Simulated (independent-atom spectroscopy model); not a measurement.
## X-ray reflectivity of Zr / GaN

Calculated: specular X-ray reflectivity by Parratt recursion with Névot-Croce roughness and Henke factors; no beam divergence or background; θ is the grazing angle of incidence, not 2θ. Photon energy 8047.8 eV; layers from the top.

| layer | density (g/cm³) | thickness (nm) | roughness of its top (nm) |
| --- | --- | --- | --- |
| Zr | 6.21 | 46.8 | 0.23 |
| GaN | 6.15 | substrate | 0.71 |

```tsv
θ (°)	log₁₀ R
0.07	-0.01
0.09	-0.01
0.11	-0.02
0.13	-0.02
0.15	-0.02
0.17	-0.03
0.19	-0.03
0.21	-0.04
0.23	-0.05
0.25	-0.05
0.27	-0.07
0.29	-0.08
0.31	-0.11
0.33	-0.20
0.35	-0.50
0.37	-0.75
0.39	-0.97
0.41	-1.12
0.43	-1.24
0.45	-1.40
0.47	-1.50
0.49	-1.58
0.51	-1.71
0.53	-1.80
0.55	-1.85
0.57	-1.93
0.59	-2.04
0.61	-2.10
0.63	-2.14
0.65	-2.21
0.67	-2.31
0.69	-2.36
0.71	-2.39
0.73	-2.45
0.75	-2.53
0.77	-2.58
0.79	-2.61
0.81	-2.65
0.83	-2.72
0.85	-2.78
0.87	-2.81
0.89	-2.84
0.91	-2.90
0.93	-2.96
0.95	-2.99
0.97	-3.01
0.99	-3.05
1.01	-3.11
1.03	-3.15
1.05	-3.17
```

The reflectivity stays below one half from 0.35° on. Away from its ends the grid shows no minima deeper than 0.02 in log₁₀ R, and log₁₀ R is -3.2 at 1.05°.
